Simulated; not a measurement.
Rb$_{2}$PtCl$_{6}$ in space group Fm-3m (No. 225; Rb on 8c, Pt on 4a, Cl on 24e) is relaxed with r²SCAN (plane waves, PAW). What lattice parameters of the conventional cell result?

a = 9.987 Å.

Give the free coordinates with the occupied sites.

In one choice of origin and axes:

```
atom  site  symmetry       x       y       z
----  ----  --------  ------  ------  ------
Rb      8c      -43m  0.2500  0.2500  0.2500
Pt      4a      m-3m  0.0000  0.0000  0.0000
Cl     24e      4m.m  0.0000  0.0000  0.2338
```

Is it a metal or does it have a gap at this level?

A gap of 2.14 eV, direct.

The workflow started from a Materials Project entry (that database holds measured and hypothetical structures alike); the Crystallography Open Database files this formula in space group No. 225, but the cells were not matched. Its standing as an ambient phase is unchecked. The cell was relaxed with r²SCAN under the symmetry of its start; its stability against distortions is not shown here. The run is not spin-polarised. Scalar-relativistic: spin–orbit coupling is off unless named, which matters more the heavier the elements.

Potentials: the later of the program's two PAW sets.
